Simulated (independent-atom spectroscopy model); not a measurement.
Calculated: angle-resolved photoelectron peak ratio of a uniform film on a substrate, with effective attenuation lengths from TPP-2M inelastic mean free paths (nominal band gaps) corrected for elastic scattering by the single-scattering albedo, Dirac-Hartree-Slater cross sections, magic-angle geometry in the dipole approximation. Angles are from the surface normal. Film Fe (7.42 g/cm³) on GaN (6.15 g/cm³), photon energy 1486.7 eV, peaks Fe 2p3/2 (film) and Ga 2p3/2 (substrate).

Attenuation lengths: 1.07 nm for the film peak in the film, 0.594 nm for the substrate peak in the film and 0.707 nm in the substrate.

Question: The model is R = R∞·[1 − exp(−d/(L_f cos θ))]/exp(−d/(L_s cos θ)), with L_f and L_s the lengths of the film and substrate peaks in the film, and R∞ = 1.354 the ratio of the two bulk signals. How thick is the film?

```csv
emission angle (°),film/substrate ratio
0,1.64
10,1.68
20,1.83
30,2.13
40,2.71
45,3.19
50,3.92
55,5.10
```

Answer: d = 0.61 nm. At normal emission 1 − exp(−d/L_f) = 0.433 and exp(−d/L_s) = 0.358, which gives R ≈ 1.64.
